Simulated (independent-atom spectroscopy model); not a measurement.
# X-ray reflectivity of NiO / MgO / TiSi₂ / Si

Simulated: specular X-ray reflectivity by Parratt recursion with Névot-Croce roughness and Henke factors; no beam divergence or background; θ is the grazing angle of incidence, not 2θ. Photon energy 8047.8 eV; layers from the top.

```tsv
layer	density (g/cm³)	thickness (nm)	roughness of its top (nm)
NiO	5.88	3.33	0.66
MgO	3.53	20	0.41
TiSi₂	3.5	2.52	0.51
Si	2.33	substrate	0.26
```

```tsv
θ (°)	log₁₀ R
0.09	0.00
0.13	-0.01
0.17	-0.01
0.21	-0.01
0.25	-0.04
0.29	-0.29
0.33	-1.07
0.37	-0.90
0.41	-1.34
0.45	-1.62
0.49	-1.48
0.53	-1.64
0.57	-2.02
0.61	-2.07
0.65	-2.00
0.69	-2.17
0.73	-2.51
0.77	-2.58
0.81	-2.52
0.85	-2.66
0.89	-3.00
0.93	-3.16
0.97	-3.07
1.01	-3.18
1.05	-3.57
1.09	-3.87
1.13	-3.71
1.17	-3.78
1.21	-4.28
1.25	-4.91
1.29	-4.40
1.33	-4.43
1.37	-5.19
1.41	-5.34
1.45	-4.64
1.49	-4.71
1.53	-5.52
1.57	-5.13
1.61	-4.61
1.65	-4.63
```

The reflectivity stays below one half from 0.33° on. Away from its ends the grid shows 9 minima deeper than 0.02 in log₁₀ R, and log₁₀ R is -4.6 at 1.65°.
